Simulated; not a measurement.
Formation energy of AcS in the NiAs-type structure

Computed with an electronic-structure code (plane waves, PAW, 600 eV cutoff): PBEsol, scalar-relativistic, no spin polarisation, 10×10×4 k-mesh, Gaussian smearing of 0.05 eV; PAW files: the program's generated set soft_2.

This is a trial structure made by placing the elements on a prototype's sites, so it needn't be the stable form.

The structure is hexagonal, space group P6_3/mmc (No. 194). Conventional cell: a = 4.096 Å, b = 4.096 Å, c = 7.675 Å, α = 90.00°, β = 90.00°, γ = 120.00°. Ac (site symmetry -3m) is surrounded by 6 S at 3.05 Å. S (site symmetry -6m2) is surrounded by 6 Ac at 3.05 Å. (Neighbours are counted to 15 % beyond the shortest distance.)

The elements were computed in their standard states with the same datasets, cutoff and functional (metals past bismuth relaxed, though not below 94.5 % of their measured volumes, the rest of the way estimated from pressure and bulk modulus). Total energies depend on the potentials used, so only differences within one code and one set of settings carry meaning.

Energy of the relaxed cell (4 atoms, smearing extrapolated to zero): -33494.087 eV. Elements, in eV/atom: Ac -15858.377, S -884.892.

Task: What is the formation energy?

Result: [-33494.087 − (2 × -15858.377 + 2 × -884.892)] / 4 = -1.89 eV/atom, or -182 kJ per mole of atoms.

The value is for 0 K, without zero-point energy. Uncorrected semilocal values for oxides, chalcogenides and halides often miss by tenths of an eV an atom. A negative value shows stability against the elements alone, not against other compounds or structures.

A formal count (Ac³⁺, S²⁻) leaves 1 electron a formula unit beyond the anions' closed shells. It goes into the bands above the anion p states, which fits the metal found.

No spin–orbit coupling, a notable omission for heavy elements.

Wall-clock times with 4 atoms in the input, where recorded: PBEsol fixed-volume relaxation (4 runs), 22 to 30 s each; PBEsol single point, 45 s. They ran on 4 threads of Arm Neoverse N1. Launch command: `dft run input.yaml --threads 4 --pin off --max-ram 4096MiB --backend cpu --events-out ev --progress --plain --runs-dir out`. The times give a sense of scale, and aren't a controlled comparison. The hosts were shared, and the program was a development build.
